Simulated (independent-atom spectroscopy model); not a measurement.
Calculated for a thin film: kinematic factor at the mean atomic weight, Rutherford cross section in the laboratory frame with L'Ecuyer screening, area = atoms × cross section. Energy loss, isotope splitting and nuclear resonances are left out, resolution is ideal, and atoms about as light as the ion give no peak. Conditions: 3 MeV ⁷Li ions, scattering angle 165°.

Question: Which composition gives this spectrum?

```tsv
energy (keV)	relative intensity
1679	78.3
2391	100.0
```

In this model the signal per atom, relative to the largest, is 0.181 for the peak at 1679, 1.00 for the peak at 2391.

A. Ti₃Sb
B. TiSb₂
C. Ti₁₃Sb₃
D. Ti₂Sb

Answer: C. Assignments: 1679 Ti, 2391 Sb. Intensity over signal per atom gives Ti 78.3/0.181 ≈ 430, Sb 100.0/1.00 ≈ 100, in the ratio 13 : 3.
